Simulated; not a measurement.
A plane-wave run on KAs4BrO6

Input file of the program:

```yaml
crystal:
  lattice:
    - [2.7063764, 4.5531188, -0.00294695]
    - [-2.62042254, 4.50349264, -0.07853926]
    - [0.1289107, -0.08022869, 9.08828969]
  atoms:
    - { symbol: As, position: [0.328366, 0.333255, 0.207568] }
    - { symbol: As, position: [0.686799, 0.643997, 0.204102] }
    - { symbol: As, position: [0.334842, 0.303331, 0.810941] }
    - { symbol: As, position: [0.650228, 0.681732, 0.786857] }
    - { symbol: Br, position: [0.023152, 0.980054, 0.989848] }
    - { symbol: O, position: [0.469178, 0.482319, 0.304078] }
    - { symbol: O, position: [0.468772, 0.024695, 0.321017] }
    - { symbol: O, position: [0.007853, 0.501486, 0.298807] }
    - { symbol: O, position: [0.992919, 0.481305, 0.698755] }
    - { symbol: O, position: [0.522588, 0.962069, 0.688022] }
    - { symbol: O, position: [0.444131, 0.501011, 0.668671] }
    - { symbol: K, position: [0.981436, 0.002426, 0.502199] }
kpoints:
  mp_grid: { grid: [4, 4, 2], shift: [0.5, 0.0, 0.5] }
magnetization:
  spin_polarized: false
scf:
  occupations: { method: fermi_dirac }
  lower_state_search: "off"
  max_iter: 200
hamiltonian:
  pseudopotentials: { kind: paw }
  xc: r2scan
basis:
  ecutwfc: 500
  fft_grid_basis: typed
output:
  forces: true
  stress: true
  eigenvalues: true
  populations: true
  elf: true
  write_potential: true
  volumetric_format: npy
  dos:
    e_range: [-12, 8]
    de: 0.05
    projected: { site_lists: { As: [As], Br: [Br], K: [K], O: [O] } }
checkpoint:
  read: saved_state
```

The run starts from an earlier solution of this cell. 

Parts of the output:

```
Pseudopotentials: kind: paw
Pseudopotential: As, paw, valence charge 15, recommended cutoff 500 eV (meta_gga), As.paw
Pseudopotential: Br, paw, valence charge 7, recommended cutoff 500 eV (meta_gga), Br.paw
Pseudopotential: O, paw, valence charge 6, recommended cutoff 500 eV (meta_gga), O.paw
Pseudopotential: K, paw, valence charge 9, recommended cutoff 500 eV (meta_gga), K.paw
Functional definition: r2SCAN
  exchange = r2scan_x(k0 = k0, k1 = k1, a1 = a1)
  correlation = r2scan_c
Crystal: 12 atoms, lattice volume = 219.141 Å³
Basis set: ecut = 500 eV, 5575 PW (Γ), exchange–correlation on 160×160×288 points (64 copies of the dense FFT grid, shifted against one another)
Bands: 68, of which v1, the nominal top of the filled ones, is band 56 counted from 1 (55 counted from 0)
Symmetry: 1 space group operations
Space group: P1 (ITA 1), of the structure as read, at distance tolerance 6.0e-5 Å
k-points: 16 of 32 (time reversal used)
Initial density: read from a saved state, or passed on in memory by an earlier SCF of this step, an earlier step, the calling program or the single point that the run made first
Functional: x = r2scan, c = r2scan; τ floored in thin density (d = 2e-4 eV/Å³)
SCF iter   1: F=-27203.2269 eV  Δρ=8.57e-4  dr2=8.91e-4  dr2_τ=1.27e-3
SCF iter   2: F=-27203.2275 eV  Δρ=4.53e-4  dr2=2.47e-4  dr2_τ=1.34e-4
SCF iter   3: F=-27203.2275 eV  Δρ=2.05e-4  dr2=1.04e-4  dr2_τ=1.64e-5
SCF iter   4: F=-27203.2275 eV  Δρ=5.81e-5  dr2=8.05e-6  dr2_τ=1.05e-6
SCF iter   5: F=-27203.2277 eV  Δρ=3.58e-5  dr2=2.21e-6  dr2_τ=5.35e-7
SCF iter   6: F=-27203.2277 eV  Δρ=1.18e-5  dr2=1.99e-7  dr2_τ=6.79e-8
SCF iter   7: F=-27203.2277 eV  Δρ=3.90e-6  dr2=3.25e-8  dr2_τ=3.61e-9
Free energy (F): -27203.2277 eV
Harris-Foulkes:  -27203.2277 eV  (|F-HF|=1.74e-8)
Internal energy: -27203.2277 eV  (E = F + TS)
E sigma→0 (E₀):  -27203.2277 eV
Entropy (-TS):    0.0000 eV (-0.000 meV/atom)
Fermi energy:    6.3089 eV
--- Per-component energies (eV) ---
  E_band       = -1560.6706
  E_kinetic    = 1856.7520
  E_local      = -13031.1075  (includes V_loc(G=0)·N_el)
  E_nonlocal   = -2302.0548
  E_hartree    = 6247.6135
  E_xc         = -1118.0264
  E_vxc        = -1270.8776  (∫ρ·V_xc dr)
  E_paw        = -11415.1122  (= ΣΔE_a)
  E_vpaw       = 613.5615  (= ΣTr[D̂ρ^β])
  E_aug_tail   = 0.0061  (compensation charges beyond the density's cutoff)
  E_vtau       = 77.8156  (kinetic-family band-sum trace: ∫τ·v_τ [+ j·A + Jᵃ·Aᵃ] dr)
  E_ewald      = -7434.9227
  E_core_change = -6.3757  (= ΣΔE_core)
  E_smearing   =  0.0000  (= −TS)
--- Forces (eV/Å), atoms counted from 1 ---
  atom   1  As     3.0162    -4.7767    -6.5748
  atom   2  As    -3.0559    -0.7405     0.3395
  atom   3  As    -1.9420     1.6665    -3.7208
  atom   4  As     4.9210    -5.1821     3.4468
  atom   5  Br    -0.2187    -0.2339     0.1040
  atom   6  O      0.1797     9.1562     4.0808
  atom   7  O      3.0293    -1.6577    -0.6134
  atom   8  O     -3.1164    -1.8808     2.8320
  atom   9  O      1.2029    -0.1632     0.3658
  atom  10  O     -5.0908     3.0869    -3.4245
  atom  11  O      1.0307     0.7317     3.0179
  atom  12  K      0.0441    -0.0065     0.1467
--- Stress (GPa, compression-positive) ---
        4.8944      -1.0300       2.0994
       -1.0300       6.4452       1.3056
        2.0994       1.3056       2.9226
  P = ⅓ Tr σ = 4.7541 GPa (47.541 kbar)
--- Löwdin populations: 12 sites ---
  site symbol       q [e]
     0     As     13.7406
     1     As     13.8195
     2     As     13.8599
     3     As     13.8282
     4     Br      7.5415
     5      O      6.7224
     6      O      6.7366
     7      O      6.7079
     8      O      6.7154
     9      O      6.6898
    10      O      6.7215
    11      K      8.2467
  spilling = 0.0060 (of n_electrons = 112.0000)
```

Origin: a known structure type with other elements, at an estimated volume, so it need not be a known compound. Caveats: atoms or cell far from equilibrium.

Run time: the run behind this (12 atoms in its input) needed 38 s of wall time on one thread (processor not recorded). The program was a development build.
